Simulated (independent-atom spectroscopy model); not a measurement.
## X-ray reflectivity of Bi₂Se₃ / Si

Calculated: specular X-ray reflectivity by Parratt recursion with Névot-Croce roughness and Henke factors; no beam divergence or background; θ is the grazing angle of incidence, not 2θ. Photon energy 8047.8 eV; layers from the top.

```
 layer  density (g/cm³)  thickness (nm)  roughness of its top (nm)
Bi₂Se₃             5.97            4.37                       0.93
    Si             2.33       substrate                       0.74
```

```
θ (°)  log₁₀ R
  0.1    -0.03
 0.15    -0.05
  0.2    -0.08
 0.25    -0.50
  0.3    -0.80
 0.35    -1.02
  0.4    -1.23
 0.45    -1.43
  0.5    -1.62
 0.55    -1.82
  0.6    -2.03
 0.65    -2.24
  0.7    -2.47
 0.75    -2.72
  0.8    -2.99
 0.85    -3.29
  0.9    -3.63
 0.95    -4.03
    1    -4.53
 1.05    -5.09
  1.1    -5.21
 1.15    -4.95
  1.2    -4.78
 1.25    -4.70
  1.3    -4.68
 1.35    -4.70
  1.4    -4.77
 1.45    -4.86
  1.5    -4.97
 1.55    -5.11
  1.6    -5.27
 1.65    -5.45
  1.7    -5.66
 1.75    -5.89
  1.8    -6.16
 1.85    -6.45
  1.9    -6.78
 1.95    -7.14
    2    -7.48
 2.05    -7.68
```

The reflectivity stays below one half from 0.25° on. Away from its ends the grid shows 1 minimum deeper than 0.02 in log₁₀ R, and log₁₀ R is -7.7 at 2.05°.
